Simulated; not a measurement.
MgCdTe$_{2}$:
Space group P-4m2 (No. 115); a = b = 4.581 Å, c = 6.434 Å, α = β = γ = 90.00°

| atom | site | symmetry | x | y | z |
|---|---|---|---|---|---|
| Mg | 1c | -4m2 | 0.5000 | 0.5000 | 0.5000 |
| Cd | 1a | -4m2 | 0.0000 | 0.0000 | 0.0000 |
| Te | 2g | 2mm. | 0.0000 | 0.5000 | 0.2535 |

Relaxed at zero pressure with PBEsol in a plane-wave PAW code.

**Question.** The volume is raised by 3 % and shape and atoms relax at that volume. What pressure results, and how do the axes share the change?

**Answer.** -1.1 GPa; a 1.0 %, b 1.0 %, c 1.0 %; the energy rises by 3 meV/atom.

**Question.** The gap sampled on the k-mesh is 1.43 eV before. And after?

**Answer.** 1.33 eV.

**Question.** Give the new structure.

**Answer.** 
Space group P-4m2 (No. 115); a = 4.625 Å, b = 4.625 Å, c = 6.501 Å, α = 90.00°, β = 90.00°, γ = 90.00°

```csv
atom,site,symmetry,x,y,z
Mg,1c,-4m2,0.5000,0.5000,0.5000
Cd,1a,-4m2,0.0000,0.0000,0.0000
Te,2g,2mm.,0.0000,0.5000,0.2530
```

The phase is kept; no other phase was compared at this pressure.

The workflow started from a Materials Project entry (that database holds measured and hypothetical structures alike); the Crystallography Open Database copy checked does not list it. With Mg and Cd taken as one species the cell has the higher symmetry F-43m, so it may be an ordered model of a mixed-site phase. Its standing as an ambient phase is unchecked. The cell was relaxed with PBEsol under the symmetry of its start; whether a distortion lowers the energy is not shown. Scalar-relativistic: spin–orbit coupling is off unless named, which matters more the heavier the elements.

Potentials: the later of the program's two PAW sets.
